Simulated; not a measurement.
A: HfSi2 (C49 type, space group Cmcm), a = 3.6828 Å, b = 14.5980 Å, c = 3.6582 Å, α = 90.00°, β = 90.00°, γ = 90.00°
B: CoPt (CuAu type, space group P4/mmm), a = 2.6948 Å, b = 2.6948 Å, c = 3.7242 Å, α = 90.00°, β = 90.00°, γ = 90.00°
C: TiAl3 (D022 type, space group I4/mmm), a = b = 3.846 Å, c = 8.620 Å, α = β = γ = 90.00°

Scan: energy against volume (even scaling of the relaxed cell, symmetry kept). All come from one method, each on a k mesh of its own. All were relaxed with their symmetry unable to fall. HfSi2 is run without spin polarisation. Relaxed CoPt ends ferromagnetic. Relaxed HfSi2 has the space group of a phase filed in the COD or a table of measured cells, and wasn't matched to it further. Spin-orbit coupling is left out. TiAl3 is run without spin polarisation. The magnetic order is the one the run started from; other orders were not tried. (This holds for the magnetic or f-shell members.)

Q: Put the candidates in order of bulk modulus at fixed cell shape (fitted), lowest first, for PBE (plane waves to 420 eV, PAW, scalar-relativistic).

A: C (106 GPa), A (132 GPa), B (218 GPa)

(Under strain, the slope of the energy per volume gives the stress and its curvature an elastic modulus.)
